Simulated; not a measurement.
Values for one crystal, relaxed and computed with PBEsol in a plane-wave PAW code; other levels are named.

* **Volume per atom**: 15.00 Å³
* **Band gap**: 2.75 eV (indirect)
* **Pressure derivative B′**: 4.5
* **Formation energy from the elements (no fitted shifts)**: -2575 meV/atom
* **Electron effective mass**: 0.82, 0.89, 0.89 mₑ (principal values)
* **Gap with spin–orbit coupling**: 2.64 eV
* **Conduction-band minimum**: on the Γ–R line, 79 % of the way from Γ (8 equivalent valleys)

Question: Pick the material that matches.
A. HfSO, P2_13 (Hf on 4a, S on 4a, O on 4a)
B. ZnIn2O4, I-4 (In on 2b, In on 2d, Zn on 2a, O on 8g)
C. NiO, nearly rock salt
D. MgInGaO4, R3m (Pearson symbol hR7)

Answer: A, HfSO, P2_13 (Hf on 4a, S on 4a, O on 4a)

The workflow started from a Materials Project entry (that database holds measured and hypothetical structures alike); the Crystallography Open Database copy checked does not list it. Whether it is the stable phase at ambient conditions was not checked. Symmetry was held in the PBEsol relaxation; whether a distortion lowers the energy is not shown. No spin polarisation was allowed. The references are the lowest solids computed at this level, not always the standard phases (solids in place of the gases). Scalar-relativistic: spin–orbit coupling is off unless named, which matters more the heavier the elements.

Potentials: the earlier of the program's two PAW sets. The files were generated under PBE; for other functionals the program regenerates the frozen cores, and for LDA and PBEsol the local potential too.
